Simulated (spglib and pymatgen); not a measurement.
Space group P4/mmm (No. 123); a = b = 3.405 Å, c = 4.867 Å, α = β = γ = 90.00°

| atom | site | symmetry | x | y | z |
|---|---|---|---|---|---|
| Na | 1d | 4/mmm | 0.5000 | 0.5000 | 0.5000 |
| Bi | 1a | 4/mmm | 0.0000 | 0.0000 | 0.0000 |

Problem. Do the factor-group analysis of the Γ-point phonons.

Solution. Point group 4/mmm, 2 atoms in the primitive cell, 6 modes. Γ = 2A2u + 2Eu. Acoustic: A2u + Eu. IR active: A2u + Eu. Raman active: none. Silent: none. (Labels as in phonopy's character tables, standard setting.)

The structure is the DFT-relaxed one (GGA, GGA+U or r2SCAN) of Materials Project entry mp-22924. By spglib and pymatgen, symprec 0.01 Å.
